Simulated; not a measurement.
AgI:
```
CELL_PARAMETERS angstrom
      4.65097     0.00000     0.00000
     -2.32549     4.02786     0.00000
      0.00000     0.00000     7.59617
ATOMIC_POSITIONS crystal
  Ag 0.33333 0.66667 0.00237
  Ag 0.66667 0.33333 0.50237
  I  0.33333 0.66667 0.37753
  I  0.66667 0.33333 0.87753
```

Relaxed with r²SCAN.

Task: Map the electron localisation function on the plane through (0.333, 0.667, 0.002) spanned by u = [0, 0, 1] and v = [1, -1, 0] in lattice vectors, from r²SCAN in a plane-wave PAW code.

Result: x is the fraction of u, y of v (the angle between them is 90°; rows are the nearest grid lines); atoms in the plane: Ag at (0.00, 0.00), Ag at (0.50, 0.33), I at (0.38, 0.00), I at (0.88, 0.33).
```
y \ x   0.000  0.0789  0.184  0.263  0.368  0.447  0.553  0.632  0.737  0.816  0.921   1.00
------  -----  ------  -----  -----  -----  -----  -----  -----  -----  -----  -----  -----
1.00    0.866   0.569  0.313  0.624  0.945  0.377  0.719  0.165  0.024  0.165  0.563  0.866
0.925   0.562   0.404  0.295  0.673  0.446  0.599  0.670  0.094  0.020  0.114  0.397  0.562
0.850   0.196   0.174  0.180  0.676  0.716  0.729  0.349  0.028  0.014  0.053  0.131  0.196
0.775   0.062   0.055  0.040  0.196  0.355  0.254  0.049  0.009  0.008  0.020  0.046  0.062
0.700   0.010   0.006  0.003  0.006  0.011  0.012  0.007  0.004  0.004  0.007  0.010  0.010
0.625   0.012   0.007  0.003  0.005  0.010  0.012  0.009  0.005  0.006  0.012  0.016  0.012
0.550   0.174   0.035  0.006  0.012  0.037  0.061  0.075  0.041  0.165  0.395  0.386  0.174
0.450   0.728   0.343  0.009  0.031  0.128  0.265  0.298  0.130  0.686  0.662  0.654  0.728
0.375   0.651   0.591  0.012  0.054  0.268  0.606  0.607  0.188  0.697  0.394  0.296  0.651
0.300   0.646   0.601  0.012  0.056  0.281  0.629  0.631  0.196  0.692  0.346  0.247  0.646
0.225   0.700   0.267  0.024  0.119  0.129  0.253  0.302  0.123  0.701  0.649  0.653  0.700
0.150   0.129   0.124  0.158  0.663  0.707  0.549  0.147  0.059  0.308  0.522  0.226  0.129
0.0750  0.566   0.394  0.294  0.673  0.445  0.606  0.648  0.081  0.032  0.109  0.382  0.566
0.000   0.866   0.569  0.313  0.624  0.945  0.377  0.719  0.165  0.024  0.165  0.563  0.866
```

The density is the valence pseudo-density with augmentation charge, so density and ELF within about 1 Å of a nucleus are not all-electron values.

Space group P6_3mc (wurtzite). The cell was relaxed with r²SCAN under the symmetry of its start; of distortions, only those at the zone centre were tested. No spin polarisation was allowed. Spin–orbit coupling is left out wherever it is not named.

Potentials: the later of the program's two PAW sets.
